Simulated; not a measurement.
CuCl:
```
CuCl
1.0
    0.00000     2.67873     2.67873
    2.67873     0.00000     2.67873
    2.67873     2.67873     0.00000
Cu Cl
1 1
Cartesian
  0.00000   0.00000   0.00000
  4.01810   4.01810   4.01810
```

Tensor components refer to the Cartesian frame of this cell.

Q: Give the high-frequency dielectric tensor and the Born effective charge tensors of the independent atoms from DFPT, r²SCAN in a plane-wave PAW code.

A: 
ε∞:
```
4.50  0.00  0.00
0.00  4.50  0.00
0.00  0.00  4.50
```
Z* of atom 1 (Cu), rows: field, columns: displacement, in e:
```
1.03  0.00  0.00
0.00  1.03  0.00
0.00  0.00  1.03
```
Z* of atom 2 (Cl), rows: field, columns: displacement, in e:
```
-1.03   0.00   0.00
 0.00  -1.03   0.00
 0.00   0.00  -1.03
```

Static charges for comparison (Bader): Cu1 +0.65, Cl2 -0.65 e. Born charges measure polarisation by displacement and can exceed these by far.

Space group F-43m (zinc blende). The r²SCAN relaxation kept the symmetry of its start. No spin polarisation was allowed.

Potentials: the later of the program's two PAW sets.
